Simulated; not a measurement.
Formation energy of RbAcTe2 (NaFeO2-type structure)

Computed with an electronic-structure code (plane waves, PAW, 600 eV cutoff): LDA, scalar-relativistic, no spin polarisation, Γ-centred 6×6×6 mesh, 0.05 eV Gaussian smearing; PAW files: the program's generated set soft_2.

The cell came from substitution into a structure type; whether the compound takes it is for experiment to say.

The structure is trigonal, space group R-3m (No. 166). The conventional cell has a = 4.760 Å, b = 4.760 Å, c = 24.716 Å, α = 90.00°, β = 90.00°, γ = 120.00°. Around Rb (site symmetry -3m) lie 6 Te at 3.60 Å. Ac (site symmetry -3m) has 6 Te at 3.29 Å as nearest neighbours. Te (site symmetry 3m) is surrounded by 3 Ac at 3.29 Å and 3 Rb at 3.60 Å. (Shells end 15 % past the nearest neighbour.)

The elements were computed in their standard states with the same datasets, cutoff and functional (metals past bismuth relaxed, though not below 94.5 % of their measured volumes, the rest of the way estimated from pressure and bulk modulus). Absolute energies hang on the potentials; compare differences alone.

Energy of the relaxed cell (4 atoms, smearing extrapolated to zero): -32507.236 eV. Elements, in eV/atom: Rb -3170.751, Ac -15676.210, Te -6827.200.

Q: What is the formation energy?

A: [-32507.236 − (1 × -3170.751 + 1 × -15676.210 + 2 × -6827.200)] / 4 = -1.47 eV/atom, or -142 kJ per mole of atoms.

The value is for 0 K, without zero-point energy. A negative value shows stability against the elements alone, not against other compounds or structures.

Formal charges Rb⁺, Ac³⁺, Te²⁻ balance and leave closed shells on every ion, so a band insulator is expected, and the gap is 1.66 eV.

Kohn–Sham gaps of semilocal functionals lie under measured ones, often by a third or more. No spin–orbit coupling, a notable omission for heavy elements.

The LDA single point behind this (4 atoms in its input) needed 55 s of wall time on 4 threads of Arm Neoverse N1, with a peak memory of 1.3 GiB. Launch command: `dft run input.yaml --threads 4 --pin off --max-ram 4096MiB --backend cpu --events-out ev --progress --plain --runs-dir out`. The host was shared with other jobs. The program was a development build.
